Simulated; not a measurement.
## CdGeAs₂, one structure, two calculations

Cell: a Materials Project structure (computed, not necessarily an observed phase), taken as it stands.

Space group I-42d (No. 122); a = 5.9777, c = 11.3286 Å.

```csv
site,Wyckoff,site symmetry,x,y,z
Cd,4b,-4..,0.5000,0.0000,0.2500
Ge,4a,-4..,0.0000,0.0000,0.0000
As,8d,.2.,0.2212,0.7500,0.1250
```

One atom of each set is listed; the run and its k-mesh use a cell of 8 atoms with edges of 7.07, 7.07, 7.07 Å.

First run. Level of theory: DFT, PBE, plane waves and PAW, scalar-relativistic, 420 eV cutoff, Γ-centred 7×7×7 k-points, Fermi–Dirac smearing 0.02 eV.

```csv
site,V_zz (10²¹ V/m²),η
Cd,4.10,0.00
Ge,0.30,0.00
As,-15.80,0.74
```

Second run. The same atoms and settings, except that the functional is r2SCAN and the cutoff is 500 eV.

Task: Given the first result, estimate the second.

Result: 

```
site    V_zz     η  change of V_zz
  Cd    4.45  0.00           +0.35
  Ge    0.26  0.00           -0.04
  As  -17.32  0.74           -1.52
```

The largest change of V_zz is on As, from -15.80 to -17.32. In per cent, |V_zz| changes by +9 on Cd, +10 on As (all sites that start above 0.5).

Without spin–orbit coupling (the program notes it for Cd) the gradients can shift by some per cent, and by up to a factor of two, as the program warns.
For the first run: With a gap of 0.15 eV under a smearing of 0.02 eV the band edges are partly filled, so small gradients can hang on the smearing and the k-mesh.
For the second run: With a gap of 0.10 eV under a smearing of 0.02 eV the band edges are partly filled, so small gradients can hang on the smearing and the k-mesh.

Run times: of two timed runs behind this (inputs of 8 atoms), the shorter took 75 s of wall time and the longer 2.5 min, on one thread of Arm Neoverse V2. Launch command: `dft run input.yaml --threads 1 --pin off --max-ram 3072MiB --backend cpu --events-out ev --progress --plain --runs-dir out`. The hosts were shared with other jobs. The program was a development build.
